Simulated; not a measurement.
Two states of TiTe

```
CELL_PARAMETERS angstrom
6.03428 3.01714 3.01714
3.01714 6.03428 3.01714
3.01714 3.01714 6.03428
ATOMIC_POSITIONS crystal
Ti 0.00000 0.00000 0.00000
Ti 0.50000 0.50000 0.50000
Te 0.25000 0.25000 0.25000
Te 0.75000 0.75000 0.75000
```

Level: r2SCAN; 500 eV; 6×6×6 Γ-centred mesh; fermi-dirac occupations (width 0.0212 eV); the program, fixed geometry.

State A: Ti1 up, Ti2 up (collinear spin). State B: Ti1 up, Ti2 down (collinear spin).

**Question.** Compare the two self-consistent states.

**Answer.** State B is lower by 21.5 meV an atom at zero smearing.

| state | free energy (meV/atom) | largest moment in a small sphere (μB) | net moment (μB/cell) | gap on mesh (eV) | pressure (GPa) | largest force (eV/Å) |
| --- | --- | --- | --- | --- | --- | --- |
| A | 21.5 | 1.73 | 4.00 | 0.16 | -3.7 | 0.03 |
| B | 0.0 | 1.68 | 0.00 | 0.42 | -4.5 | 0.00 |

Origin: a known structure type with other elements, at an estimated volume, so it need not be a known compound. Caveats: no spin-orbit coupling, which can shift this gap by tenths of an eV.

Time and hardware: of two timed runs behind this (inputs of 4 atoms), the shorter took 5.9 min of wall time and the longer 7.5 min, on one thread (processor not recorded). The program was a development build.
